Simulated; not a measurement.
An input:

Input:
```yaml
crystal:
  lattice:
    - [0.0, 4.79201, 4.79201]
    - [4.79201, 0.0, 4.79201]
    - [4.79201, 4.79201, 0.0]
  atoms:
    - { symbol: C, position: [0.0, 0.0, 0.0] }
    - { symbol: C, position: [0.25, 0.25, 0.25] }
    - { symbol: C, position: [0.088554, 0.088554, 0.088554] }
    - { symbol: C, position: [0.161446, 0.161446, 0.161446] }
    - { symbol: C, position: [0.734338, 0.088554, 0.088554] }
    - { symbol: C, position: [0.515662, 0.161446, 0.161446] }
    - { symbol: C, position: [0.088554, 0.734338, 0.088554] }
    - { symbol: C, position: [0.161446, 0.515662, 0.161446] }
    - { symbol: C, position: [0.088554, 0.088554, 0.734338] }
    - { symbol: C, position: [0.161446, 0.161446, 0.515662] }
kpoints:
  mp_grid: { grid: [5, 5, 5] }
basis: { xc_grid: 2 }
hamiltonian:
  xc: pbe
  pseudopotentials: { kind: paw }
scf:
  occupations: { method: gaussian, width: 0.05 }
relax:
  f_tol: 0.02
  max_steps: 150
  cell: {}
output: { eigenvalues: true }
```

Problem. How many symmetry operations and irreducible k-points will the run report?

Solution. 48 operations, 10 of 125 k-points.

Problem. With a cutoff of 420 eV, how many plane waves at Γ?

Solution. 4285.

It took roughly 18 core-seconds on shared server cores.

Space group Fd-3m. The start of the workflow was typed in or built on a structure type. Its sites differ from those of the usual phase in this space group: another stacking or structure type. Symmetry was held in the PBE relaxation; its stability against distortions is not shown here.

Potentials: the later of the program's two PAW sets.

The program is a plane-wave DFT code.
